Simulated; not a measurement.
SiO2 in space group C222_1 (No. 20; Si on 8c, O on 8c, O on 4b, O on 4a), r²SCAN in a plane-wave PAW code. The conduction-band minimum lies at Γ, with 1 equivalent valley. Second derivatives d²E/dk² of the lowest band at one valley (eV·Å²), along Cartesian directions:

| direction | d²E/dk² |
|---|---|
| [100] | 13.97 |
| [010] | 13.93 |
| [001] | 13.76 |
| [110] | 13.95 |
| [101] | 13.87 |
| [011] | 13.85 |

Question: Find the principal effective masses, the density-of-states mass and the conductivity mass.

Answer: Off-diagonal terms follow from H_xy = H[110] − (H_xx + H_yy)/2, and m*/mₑ = 7.620 eV·Å² over each eigenvalue: 0.55, 0.55, 0.55. One valley's DOS mass (m₁m₂m₃)^(1/3) = 0.55, conductivity mass 3/(Σ 1/mᵢ) = 0.55 mₑ.

Question: What effective density of states Nc follows at 300 K for parabolic valleys?

Answer: Nc = 2.509e19 × 1 × (0.55)^(3/2) ≈ 1.0e19 cm⁻³.

The first step of the workflow began from a Materials Project structure, measured or hypothetical; the Crystallography Open Database files this formula in space group No. 20, but the cells were not matched. It is not the phase usual at ambient conditions (space group No. 92, 152, 154). The cell was relaxed with r²SCAN under the symmetry of its start; whether a distortion lowers the energy is not shown.

Potentials: the later of the program's two PAW sets.

Edges and masses are those of Kohn–Sham bands, whose gap is no quasiparticle gap.
